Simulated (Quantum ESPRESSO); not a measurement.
# GaBO$_{3}$: field gradients at the nuclei

```
GaBO3
1.0
    2.28818     1.32108     4.73793
   -2.28818     1.32108     4.73793
    0.00000    -2.64216     4.73793
Ga B O
2 2 6
Direct
  0.50000   0.50000   0.50000
  0.00000   0.00000   0.00000
  0.25000   0.25000   0.25000
  0.75000   0.75000   0.75000
  0.94889   0.55111   0.25000
  0.05111   0.44889   0.75000
  0.25000   0.94889   0.55111
  0.75000   0.05111   0.44889
  0.55111   0.25000   0.94889
  0.44889   0.75000   0.05111
```
The geometry is a computed Materials Project entry, not a measured one. It is GaBO3 in R-3c; whether this form has been observed was not checked. Stability against distortions was not tested.

Computed: field gradients by PBE PAW (JTH datasets; density from pw.x of a modified build of Quantum ESPRESSO, gradients reconstructed from it by a script), 22.5 Ha, k-mesh 6×6×6 through Γ.

| site | site symmetry | Vzz (a.u.) | η_Q | ∣C_Q∣ (MHz) |
|---|---|---|---|---|
| Ga (atoms 1, 2) | -3 | -0.141 | 0.00 | 5.68 (⁶⁹Ga) |
| B (atoms 3, 4) | 32 | 0.349 | 0.00 | 3.33 (¹¹B) |
| O (atoms 5, 6, 7, 8, 9, 10) | 2 | -0.954 | 0.11 | 5.74 (¹⁷O) |

Quadrupole moments taken as inputs (sizes, barn, from the tables of PySCF and pymatgen): ⁶⁹Ga 0.171, ¹¹B 0.0406, ¹⁷O 0.0256.

Convention: |Vzz| is the largest principal value, η_Q = (Vxx − Vyy)/Vzz, |C_Q| = |eQVzz/h|. Cores are frozen. Against all-electron runs on small test molecules, this scheme's |Vzz| missed by −8 % on Ga, +19 % on B, −2 to +6 % on O.
